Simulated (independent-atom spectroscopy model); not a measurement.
# Ion backscattering of Yb₂CdPd₂

Material: Yb₂CdPd₂, density 10.057 g/cm³ (from a DFT-relaxed cell). Calculated for a thin film: kinematic factor at the mean atomic weight, Rutherford cross section in the laboratory frame with L'Ecuyer screening, area = atoms × cross section. Energy loss, isotope splitting and nuclear resonances are left out, resolution is ideal, and atoms about as light as the ion give no peak.

Conditions: 0.1 MeV ¹H ions, scattering angle 160°.

```
energy (keV)  assignment  relative intensity  kinematic factor  cross section (b/sr)
        96.4          Pd                46.2            0.9639                   268
        96.6          Cd                25.0            0.9658                   290
        97.8          Yb               100.0            0.9777                   579
```

Question: How do the shares of the listed intensity compare with the atomic fractions?

Answer: Yb: 58.4 % of the intensity, 40.0 % of the atoms; Pd: 27.0 % of the intensity, 40.0 % of the atoms; Cd: 14.6 % of the intensity, 20.0 % of the atoms. The Rutherford cross section grows roughly as Z².
